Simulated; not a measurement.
**Fe₂As: settings compared**

Launch command:

```bash
dft run input.yaml --threads 1 --pin off --max-ram 2560MiB --backend cpu --events-out ev --progress --plain --runs-dir out
```

The input file (plane waves):

```yaml
crystal:
  lattice:
    - [0.0, 3.565312, 3.565312]
    - [3.565312, 0.0, 3.565312]
    - [3.565312, 3.565312, 0.0]
  atoms:
    - { symbol: As, position: [0.0, 0.0, 0.0] }
    - { symbol: As, position: [0.25, 0.25, 0.25] }
    - { symbol: Fe, position: [0.625, 0.625, 0.625] }
    - { symbol: Fe, position: [0.125, 0.625, 0.625] }
    - { symbol: Fe, position: [0.625, 0.625, 0.125] }
    - { symbol: Fe, position: [0.625, 0.125, 0.625] }
  symmetry: { tolerance: 0.0003 }
kpoints:
  mp_grid: { grid: [5, 5, 5], shift: [0, 0, 0] }
magnetization:
  spin_polarized: false
scf:
  occupations: { method: fermi_dirac, width: 0.104 }
hamiltonian:
  pseudopotentials: { kind: paw }
  xc: r2scan
basis:
  ecutwfc: 500
output:
  forces: true
  stress: true
  eigenvalues: true
```

Origin of the cell: a known structure type with other elements, at an estimated volume, so it need not be a known compound.

Output of this run (shortened):

```
Pseudopotentials: kind: paw
Pseudopotential: As, paw, valence charge 15, recommended cutoff 500 eV (meta_gga), As.paw
Pseudopotential: Fe, paw, valence charge 16, recommended cutoff 500 eV (meta_gga), Fe.paw
Functional definition: r2SCAN
  exchange = r2scan_x(k0 = k0, k1 = k1, a1 = a1)
  correlation = r2scan_c
Crystal: 6 atoms, lattice volume = 90.641 Å³
Basis set: ecut = 500 eV, 2277 PW (Γ), exchange–correlation on 160×160×160 points (64 copies of the dense FFT grid, shifted against one another)
Bands: 57, of which v1, the nominal top of the filled ones, is band 47 counted from 1 (46 counted from 0)
Symmetry: 48 space group operations
Space group: Fd-3m (ITA 227), of the structure as read, at distance tolerance 1.3e-3 Å
[… 7 lines left out …]
Initial density: superposition of atomic densities (neutral atoms: chi_scale 0, normalization atom), corrected by the library's trained network
Functional: x = r2scan, c = r2scan; τ floored in thin density (d = 2e-4 eV/Å³)
SCF iter   1: F=—  HF=-27664.914118 eV  Δρ=8.39e-3  dr2=1.95e-2  dr2_τ=9.57e-2
SCF iter   2: F=—  HF=-27665.116891 eV  Δρ=7.57e-3  dr2=3.47e-2  dr2_τ=6.79e-4
SCF iter   3: F=—  HF=-27665.118249 eV  Δρ=4.88e-3  dr2=2.05e-2  dr2_τ=3.50e-4
SCF iter   4: F=—  HF=-27665.115888 eV  Δρ=2.38e-3  dr2=3.09e-3  dr2_τ=1.09e-4
SCF iter   5: F=—  HF=-27665.116044 eV  Δρ=1.10e-3  dr2=9.45e-4  dr2_τ=1.03e-5
SCF iter   6: F=—  HF=-27665.116130 eV  Δρ=5.29e-4  dr2=1.60e-4  dr2_τ=2.59e-6
SCF iter   7: F=—  HF=-27665.116132 eV  Δρ=3.23e-4  dr2=4.61e-5  dr2_τ=3.00e-7
SCF iter   8: F=—  HF=-27665.116146 eV  Δρ=8.44e-5  dr2=2.13e-6  dr2_τ=1.19e-7
SCF iter   9: F=—  HF=-27665.116148 eV  Δρ=5.02e-5  dr2=1.32e-6  dr2_τ=3.31e-8
SCF iter  10: F=-27665.116148 eV  HF=-27665.116148 eV  Δρ=1.56e-5  dr2=7.30e-8  dr2_τ=4.48e-9
SCF 1 converged in 10 iterations: F = -27665.116148 eV  dr2 = 7.30e-8
SCF converged after 10 iterations
Free energy (F): -27665.116148 eV
Harris-Foulkes:  -27665.116148 eV  (|F-HF|=1.86e-8)
Internal energy: -27664.522106 eV  (E = F + TS)
E sigma→0 (E₀):  -27664.819127 eV
Entropy (-TS):   -0.594042 eV (-99.007 meV/atom)
Fermi energy:    14.333170 eV
--- Per-component energies (eV) ---
  E_band       = -1560.741106
  E_kinetic    = 1598.234531
  E_local      = -12468.808592  (includes V_loc(G=0)·N_el)
  E_nonlocal   = -450.114985
  E_hartree    = 5688.156706
  E_xc         = -592.584231
  E_vxc        = -829.523188  (∫ρ·V_xc dr)
  E_paw        = -9207.270118  (= ΣΔE_a)
  E_vpaw       = -843.939760  (= ΣTr[D̂ρ^β])
  E_aug_tail   = 0.000999  (compensation charges beyond the density's cutoff)
  E_vtau       = 57.068157  (kinetic-family band-sum trace: ∫τ·v_τ [+ j·A + Jᵃ·Aᵃ] dr)
  E_ewald      = -12228.063699
  E_core_change = -4.072715  (= ΣΔE_core)
  E_smearing   = -0.594042  (= −TS)
  Σ components = -27665.116148   (vs F -27665.116148, Δ=0.00e0)
--- Forces (eV/Å), atoms counted from 1 ---
  atom   1  As     0.000000     0.000000    -0.000000
  atom   2  As     0.000000    -0.000000    -0.000000
  atom   3  Fe     0.000000    -0.000000     0.000000
  atom   4  Fe     0.000000     0.000000     0.000000
  atom   5  Fe     0.000000    -0.000000    -0.000000
  atom   6  Fe     0.000000     0.000000     0.000000
  max |Σ_I F_I| component: 5.78e-18 eV/Å
--- Stress (GPa, compression-positive) ---
      -25.708704      -0.000000      -0.000000
        0.000000     -25.708704       0.000000
       -0.000000      -0.000000     -25.708704
  P = ⅓ Tr σ = -25.7087 GPa (-257.087 kbar)
```

The same input was run again with these changes:

1. `hamiltonian.dispersion` default → d4
2. `hamiltonian.dispersion` default → d4
3. `basis.xc_grid` default → 4
4. `accuracy` default → medium

```
 run        end  SCF iterations  P (GPa)  max force component (eV/Å)  moment (μB)  ΔE(σ→0) (meV/atom)
base  converged              10   -25.71                       0.000            –                   0
   1  converged              10   -26.91                       0.000            –                   –
   2  converged              10   -26.91                       0.000            –                   –
   3  converged              10   -25.71                       0.000            –                0.00
   4  converged              10   -25.71                       0.000            –                0.00
```

Energies are compared only where functional, datasets, charge and starting cell are the same.

Caveats of the base run: no spin polarisation, so a magnetic state may lie lower; the given cell is far from equilibrium, with atoms too close or a volume far off; the k mesh is coarse if the cell is a metal.

The base run ran for 6.1 s on 1 thread of Intel(R) Xeon(R) Platinum 8488C (Sapphire Rapids), on a shared host, peak memory 0.81 GiB, from the program's own first density.
